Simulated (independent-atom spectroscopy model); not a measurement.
# Data sheet for EuGa₂ from an independent-atom model

Density 7.328 g/cm³ (from a DFT-relaxed cell); formula mass 291 g/mol; mass fractions Eu 52.2 %, Ga 47.8 %.

**Electron-excited X-ray lines.** Calculated thin-foil intensities (RBEB ionisation, xraylib yields and rates) for an ideal detector. Only a fixed set of main lines is modelled (Kα, Kβ; from Sc Lℓ, Lη, Lα, Lβ1-4,6,15, Lγ1-3; from Gd Mα and Mβ, which are rough), and Siegbahn partners within 80 eV are merged at their weighted mean. Lines under 0.5 % are left out.

Conditions: 300 keV beam, spectrum up to 20 keV.

| energy (keV) | assignment | relative intensity |
| --- | --- | --- |
| 0.957 | Ga Lℓ | 5.2 |
| 0.984 | Ga Lη | 2.2 |
| 1.098 | Ga Lα1,2 | 100.0 |
| 1.125 | Ga Lβ1 | 45.6 |
| 1.193 | Ga Lβ3,4 | 5.6 |
| 5.177 | Eu Lℓ | 2.1 |
| 5.817 | Eu Lη | 0.63 |
| 5.843 | Eu Lα1,2 | 52.2 |
| 6.438 | Eu Lβ4 | 3.5 |
| 6.457 | Eu Lβ1 | 23.3 |
| 6.571 | Eu Lβ3 | 5.0 |
| 6.844 | Eu Lβ2,15 | 8.7 |
| 7.484 | Eu Lγ1 | 4.0 |
| 7.784 | Eu Lγ2,3 | 2.1 |
| 9.243 | Ga Kα1,2 | 98.2 |
| 10.263 | Ga Kβ1,3 | 13.8 |

**Photoelectron survey.** Peak areas are calculated for a homogeneous solid (computed cross sections, dipole angular factors, TPP-2M paths, tabulated binding energies of the elements, no chemical shifts). The TPP-2M gap parameter is set to 0, which shortens the paths if the solid is an insulator. Listed are full shells bound by more than 14 eV, with kinetic energy above 150 eV and area above 1 % of the strongest (a doublet is listed only if both partners pass the cuts on binding and kinetic energy, and then whole if its stronger partner passes 1 %); Auger lines and the 2s levels of N, O and F are left out, and shallow levels are bands in real solids.

Conditions: photon energy 1486.7 eV, 54.7° between source and analyser.

```
binding energy (eV)  assignment  relative intensity
               18.7       Ga 3d                13.7
               22.0       Eu 5p                 4.9
               32.0       Eu 5s                 1.7
              100.0    Ga 3p3/2                25.7
              103.5    Ga 3p1/2                13.4
              127.7    Eu 4d5/2                34.1
              133.0    Eu 4d3/2                23.7
              159.5       Ga 3s                13.4
              257.0    Eu 4p3/2                20.7
              284.0    Eu 4p1/2                 9.5
              360.0       Eu 4s                 7.7
             1116.4    Ga 2p3/2               100.0
             1127.5    Eu 3d5/2                98.5
             1143.2    Ga 2p1/2                49.2
             1158.6    Eu 3d3/2                64.5
             1299.0       Ga 2s                19.4
```

**Photon attenuation.** Computed as the mass-weighted sum of elemental attenuation coefficients from the Elam tables.

| hν (keV) | μ/ρ (cm²/g) | half-value layer (mm) | photo (%) | coherent (%) | incoherent (%) |
| --- | --- | --- | --- | --- | --- |
| 10 | 153.5 | 0.00616 | 98.3 | 1.7 | 0.0 |
| 20 | 40.92 | 0.0231 | 96.9 | 2.8 | 0.2 |
| 22.1 | 31.22 | 0.0303 | 96.4 | 3.3 | 0.3 |
| 30 | 13.65 | 0.0693 | 94.3 | 4.9 | 0.8 |
| 40 | 6.243 | 0.152 | 91.2 | 7.0 | 1.8 |
| 46.3 | 4.208 | 0.225 | 89.0 | 8.2 | 2.7 |
| 108 | 1.508 | 0.627 | 86.9 | 5.6 | 7.5 |
| 300 | 0.1779 | 5.32 | 42.7 | 7.3 | 50.0 |
| 511 | 0.09692 | 9.76 | 19.7 | 4.8 | 75.5 |
